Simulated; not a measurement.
In DFT-PBE+D3(BJ) with PAW potentials, Si2MoN4 in the hexagonal phase (P6_3/mmc; Mo on 2c, N on 4f, Si on 4f, N on 4e) relaxes to a = 2.892 Å, c = 20.666 Å. Mo has 6 nearest neighbours from 2.08 Å (trigonal prismatic); Si has 4 nearest neighbours from 1.74 Å (tetrahedral); N on 4e has 3 nearest neighbours from 1.75 Å (trigonal pyramidal). Its formation energy from the elements is -0.97 eV/atom, with no fitted shifts.

It is gapped at this level: 1.72 eV (indirect). The valence maximum lies at Γ and the conduction minimum at H (2 equivalent valleys). Gap from PBE+D3(BJ) with spin–orbit coupling: 1.72 eV. The hole mass is 1.2, 1.2, 1.3 mₑ (principal values). The magnetic state found is non-magnetic (starting moments vanished).

The start of the workflow was typed in or built on a structure type; neither database checked (COD, Materials Project) lists it. Its standing as an ambient phase is unchecked. The PBE+D3(BJ) relaxation kept the symmetry of its start; its stability against distortions is not shown here. The workflow began spin-polarised and lost its moments. The references are the lowest solids computed at this level, not always the standard phases (solids in place of the gases). Spin–orbit coupling is left out wherever it is not named.

Potentials: the earlier of the program's two PAW sets.
